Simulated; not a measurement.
The relaxed structure here is a generated cell of AlAs: the first start was made by a random draw of sites in a space group, and the end was not matched to a known phase here, so it may be hypothetical. Known forms of AlAs include space group No. 216.

A relaxed structure of AlAs. Space group Pm (No. 6). The numbers are results of PBE (plane waves to 420 eV, PAW, scalar-relativistic), not measurements.

```cif
data_Al4As4
_chemical_formula_sum 'Al4 As4'
_space_group_name_H-M_alt 'P 1'
_space_group_IT_number 1
_cell_length_a 5.47820
_cell_length_b 5.02122
_cell_length_c 5.96967
_cell_angle_alpha 90.000
_cell_angle_beta 100.102
_cell_angle_gamma 90.000
loop_
_space_group_symop_operation_xyz
  'x, y, z'
loop_
_atom_site_label
_atom_site_type_symbol
_atom_site_fract_x
_atom_site_fract_y
_atom_site_fract_z
_atom_site_occupancy
Al1 Al 0.12407 0.00000 0.77410 1
Al2 Al 0.15365 0.00000 0.22507 1
Al3 Al 0.69424 0.50000 0.30088 1
Al4 Al 0.67077 0.00000 0.96444 1
As1 As 0.22649 0.50000 0.72109 1
As2 As 0.76006 0.00000 0.42033 1
As3 As 0.67476 0.50000 0.86703 1
As4 As 0.22991 0.50000 0.30917 1
```

* **Volume per atom**: 20.21 Å³
* **Density**: 4.19 g/cm³
* **Band gap**: zero (metallic)
* **Density of states at the Fermi level**: about 0.23 states/eV/atom (0.05 eV Fermi–Dirac broadening, 9×9×8 k-mesh)
* **Shortest distances**: As–As 2.46 Å; Al–As 2.55 Å; Al–Al 2.67 Å
* **k-mesh**: 9×9×8

Band energies at high-symmetry points (eV from the Fermi level; labels of this space group; no spin-orbit coupling), from −5 eV up to 3.4 eV:

| point | energies |
|---|---|
| Γ | -4.69 -3.79 -3.13 -2.94 -2.50 -2.21 -1.42 -1.38 -1.10 -0.78 0.08 1.35 1.66 2.52 2.73 3.19 |
| Z | -4.60 -4.34 -3.49 -2.95 -2.35 -1.89 -1.80 0.55 1.84 1.93 2.14 2.22 |
| D | -4.33 -4.14 -3.63 -2.96 -2.44 -2.43 -1.36 -0.92 -0.10 0.87 1.50 2.36 2.37 2.84 3.31 |
| B | -4.66 -4.47 -4.05 -3.48 -2.94 -2.52 -1.93 -1.71 -1.67 -0.97 -0.49 0.47 0.76 1.30 2.62 3.26 |
| A | -4.84 -4.33 -4.31 -3.97 -3.40 -3.25 -2.97 -2.90 -1.92 -1.25 -0.68 0.48 0.92 1.31 1.68 3.19 |
| E | -2.75 -1.93 -1.67 -1.27 -0.80 -0.77 -0.08 0.70 0.80 1.45 1.94 2.73 2.88 3.21 3.28 |
| C2 | -4.80 -4.77 -3.93 -3.50 -2.49 -1.20 -0.75 -0.24 1.26 1.34 2.94 3.03 3.15 |
| Y2 | -4.43 -4.42 -4.37 -4.09 -2.78 -2.53 -2.23 -1.65 -1.57 -0.87 0.08 0.86 1.33 2.51 2.63 3.08 |

No spin polarisation in the result.

It was reached from a disturbed copy of a Pm (No. 6) cell, against which it lies -0.21 eV/atom.
